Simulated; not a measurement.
BeCdS₂ in space group P3m1 (No. 156; Cd on 1b, S on 1b, Be on 1c, S on 1c), plane-wave PAW PBEsol, all energies at zero smearing, with the estimated change up to a 700 eV cutoff added, with one set of potentials and settings (totals compare only within such a set). Cell of 4 atoms (1 Cd, 2 S, 1 Be): -10047.163 eV.

| element | reference phase | E (eV/atom) |
|---|---|---|
| Cd | P6_3/mmc, 2 atoms in the cell | -8184.1338 |
| S | Fddd, 32 atoms in the cell | -884.8925 |
| Be | P6_3/mmc, 2 atoms in the cell | -90.3485 |

Formation energy per atom, worked out: (-10047.163 − 1×(-8184.1338) − 2×(-884.8925) − 1×(-90.3485))/4 = -0.724 eV/atom (-70 kJ per mol of atoms), at 0 K, without zero-point energy or fitted corrections.

The start of the workflow was typed in or built on a structure type; neither database checked (COD, Materials Project) lists it. Whether it is the stable phase at ambient conditions was not checked. The PBEsol relaxation kept the symmetry of its start; whether a distortion lowers the energy is not shown. The volume moved by 22 % from the start of the relaxation. The references are the lowest solids computed at this level, not always the standard phases.

Potentials: the earlier of the program's two PAW sets. The files were generated under PBE; for other functionals the program regenerates the frozen cores, and for LDA and PBEsol the local potential too.
